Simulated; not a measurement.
TaNO:
```
CELL_PARAMETERS angstrom
      4.97142     0.00000     0.00000
      0.00000     5.03484     0.00000
     -0.86818     0.00000     5.11293
ATOMIC_POSITIONS crystal
  Ta 0.29302 0.45473 0.71610
  Ta 0.70698 0.54527 0.28390
  Ta 0.70698 0.95473 0.78390
  Ta 0.29302 0.04527 0.21610
  N  0.44435 0.74401 0.97887
  N  0.55565 0.25599 0.02113
  N  0.55565 0.24401 0.52113
  N  0.44435 0.75599 0.47887
  O  0.06217 0.32583 0.34691
  O  0.93783 0.67417 0.65309
  O  0.93783 0.82583 0.15309
  O  0.06217 0.17417 0.84691
```

Relaxed with r²SCAN.

Give charges and volumes of the independent atoms from Bader basins, r²SCAN (plane waves, PAW).



| atom | Bader charge (e) | Bader volume (Å³) |
|---|---|---|
| Ta1 | +2.84 | 9.2 |
| N5 | -1.58 | 11.3 |
| O9 | -1.26 | 11.5 |

Space group P2_1/c. The workflow started from a Materials Project entry (that database holds measured and hypothetical structures alike); the Crystallography Open Database files this formula in space group No. 14, but the cells were not matched. Its standing as an ambient phase is unchecked. Symmetry was held in the r²SCAN relaxation; its stability against distortions is not shown here. No spin polarisation was allowed. Scalar-relativistic: spin–orbit coupling is off unless named, which matters more the heavier the elements.

Potentials: the later of the program's two PAW sets.
